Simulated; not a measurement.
V2OS2:
```xyz
5
Lattice="3.8600 0.0000 0.0000 0.0000 3.8600 0.0000 0.0000 0.0000 33.0000" Properties=species:S:1:pos:R:3 pbc="T T F"
O      0.0000     0.0000    16.5000
V      0.0000     1.9300    16.5000
V      1.9300     0.0000    16.5000
S      1.9300     1.9300    18.0674
S      1.9300     1.9300    14.9326
```
The run is spin-polarised.
Free-standing layer in the xy plane with vacuum along z and no interaction between images.

Relaxed with PBE.

Task: All from PBE (plane waves, PAW), unless another level is named. Give the net moment.

Result: 0.00 μB per atom.

Task: Give the magnetic order.

Result: antiferromagnetic.

Space group P4/mmm (V2Se2O-type). The layer was typed in or built on a layer type; whether it exists free-standing was not checked. The PBE relaxation kept the symmetry of its start, as lowered by the spin order; whether a distortion lowers the energy is not shown. Magnetic state: antiferromagnetic, chosen from 5 collinear starts compared on coarse meshes (ties went to the first, and starts can fall back to one state), not a proven ground state. No Hubbard U is applied.

Potentials: the later of the program's two PAW sets.
